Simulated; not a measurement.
Input for the program (plane-wave DFT, PAW):

```yaml
crystal:
  lattice:
    - [0.0, 3.8123470979, 3.8123470979]
    - [3.8123470979, 0.0, 3.8123470979]
    - [3.8123470979, 3.8123470979, 0.0]
  atoms:
    - { symbol: Cd, position: [0.0, 0.0, 0.0] }
    - { symbol: In, position: [0.25, 0.25, 0.25] }
    - { symbol: In, position: [0.75, 0.75, 0.75] }
    - { symbol: In, position: [0.5, 0.5, 0.5] }
basis:
  ecutwfc: 500
kpoints:
  mp_grid: { grid: [10, 10, 10] }
hamiltonian:
  xc: r2scan
scf:
  occupations: { method: gaussian, width: 0.1 }
output:
  forces: true
  stress: true
  eigenvalues: true
```

Launched with
```bash
dft run input.yaml --threads 1 --pin off --max-ram 1331MiB --backend cpu --events-out ev --progress --plain --runs-dir out
```

Method: DFT r2SCAN, scalar-relativistic, plane waves, PAW.

From the run's log, abridged (final results; tables in files aren't shown):

```
SCF 1 converged in 7 iterations: F = -25103.338620 eV  dr2 = 3.38e-8
SCF converged after 7 iterations
Free energy (F): -25103.338620 eV
Harris-Foulkes:  -25103.338620 eV  (|F-HF|=9.27e-8)
Internal energy: -25103.328938 eV  (E = F + TS)
E sigma→0 (E₀):  -25103.333779 eV
Entropy (-TS):   -0.009682 eV (-2.421 meV/atom)
Fermi energy:    9.702459 eV
--- Per-component energies (eV) ---
  E_band       = -618.960968
  E_kinetic    = 1226.020436
  E_local      = -6901.893158  (includes V_loc(G=0)·N_el)
  E_nonlocal   = 1132.377844
  E_hartree    = 2966.898235
  E_xc         = -771.556490
  E_vxc        = -567.341818  (∫ρ·V_xc dr)
  E_paw        = -16648.429952  (= ΣΔE_a)
  E_vpaw       = -1482.529468  (= ΣTr[D̂ρ^β])
  E_aug_tail   = 0.000029  (compensation charges beyond the density's cutoff)
  E_vtau       = 40.611169  (kinetic-family band-sum trace: ∫τ·v_τ [+ j·A + Jᵃ·Aᵃ] dr)
  E_ewald      = -6109.077749
  E_core_change = 2.331867  (= ΣΔE_core)
  E_smearing   = -0.009682  (= −TS)
--- Forces (eV/Å), atoms counted from 1 ---
  atom   1  Cd     0.00000000     0.00000000     0.00000000
  atom   2  In     0.00000000     0.00000000     0.00000000
  atom   3  In     0.00000000     0.00000000     0.00000000
  atom   4  In     0.00000000     0.00000000     0.00000000
--- Stress (GPa, compression-positive) ---
       -2.516535       0.000000       0.000000
        0.000000      -2.516535       0.000000
        0.000000       0.000000      -2.516535
  P = ⅓ Tr σ = -2.5165 GPa (-25.165 kbar)
--- Band table (eV; the first three rows and the last of 47) ---
  k-point 0: bands = ["-95.9832", "-56.1217", "-56.1217", "-56.1217", "-5.5741", "-5.5741", "-5.5401", "-5.5401", "-5.5401", "-5.4653", "-5.4653", "-5.4653", "-5.3164", "-5.3164", "-5.3129", "-5.3129", "-5.2743", "-5.2743", "-5.2743", "0.5122", "0.6138", "0.6138", "0.6138", "0.6898", "0.6898", "7.3253", "8.3347", "10.1838", "10.1838", "10.1838", "10.2956", "10.2956", "10.2956", "11.6665", "11.6665", "11.6665"]
  k-point 1: bands = ["-95.9832", "-56.1217", "-56.1217", "-56.1217", "-5.5681", "-5.5681", "-5.5486", "-5.5461", "-5.5461", "-5.4599", "-5.4599", "-5.4502", "-5.3197", "-5.3197", "-5.3175", "-5.3175", "-5.2816", "-5.2709", "-5.2709", "0.5890", "0.6160", "0.6160", "0.6193", "0.6882", "0.6882", "7.0727", "7.9508", "9.6607", "9.7254", "9.7254", "10.5854", "10.7830", "10.7830", "11.5872", "11.5872", "11.7880"]
  k-point 2: bands = ["-95.9832", "-56.1217", "-56.1217", "-56.1217", "-5.5608", "-5.5608", "-5.5601", "-5.5492", "-5.5492", "-5.4480", "-5.4480", "-5.4211", "-5.3366", "-5.3366", "-5.3211", "-5.3211", "-5.3013", "-5.2641", "-5.2641", "0.5872", "0.6213", "0.6213", "0.6847", "0.6847", "0.8708", "6.1375", "7.5145", "9.3665", "9.3665", "9.5685", "10.3071", "10.6972", "10.6972", "12.0437", "12.0437", "13.5183"]
  k-point 46: bands = ["-95.9832", "-56.1217", "-56.1217", "-56.1217", "-5.5902", "-5.5794", "-5.5583", "-5.5150", "-5.4716", "-5.4497", "-5.4327", "-5.3958", "-5.3823", "-5.3667", "-5.3492", "-5.3459", "-5.2990", "-5.2686", "-5.2270", "0.5780", "0.6127", "0.6336", "0.6611", "0.6785", "3.7851", "3.9331", "4.4107", "5.2552", "9.3369", "9.7559", "11.0400", "11.4834", "14.8249", "15.2504", "15.4160", "15.7311"]
```

The calculation finished and met its thresholds.

The r2SCAN single point behind this (4 atoms in its input) needed 41 s (wall time) on one thread (processor not recorded). The program was a development build.
